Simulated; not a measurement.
Zr₂H₂NO₂:
```yaml
crystal:
  lattice:
    - [3.29373, 0.00000, 0.00000]
    - [-1.64687, 2.85245, 0.00000]
    - [0.00000, 0.00000, 40.00000]
  atoms:
    - { symbol: H, position: [0.33333, 0.66667, 0.41244] }
    - { symbol: O, position: [0.33333, 0.66667, 0.43684] }
    - { symbol: Zr, position: [0.66667, 0.33333, 0.47022] }
    - { symbol: N, position: [0.00000, 0.00000, 0.50000] }
    - { symbol: Zr, position: [0.33333, 0.66667, 0.52978] }
    - { symbol: O, position: [0.66667, 0.33333, 0.56316] }
    - { symbol: H, position: [0.66667, 0.33333, 0.58756] }
```
Free-standing layer in the xy plane with vacuum along z and no interaction between images.

Relaxed with PBE.

Task: All from DFT-PBE with PAW potentials, unless another level is named. Give the electronic character.

Result: metallic.

Task: Next, the work function?

Result: 2.33 eV.

Task: Predict the gap with spin–orbit coupling.

Result: none.

Space group P-3m1 (M2XT2 MXene (fcc sites)-type). The layer was typed in or built on a layer type; whether it exists free-standing was not checked. The PBE relaxation kept the symmetry of its start; its stability against distortions is not shown here. The workflow began spin-polarised and lost its moments. Scalar-relativistic: spin–orbit coupling is off unless named, which matters more the heavier the elements.

Potentials: the later of the program's two PAW sets.
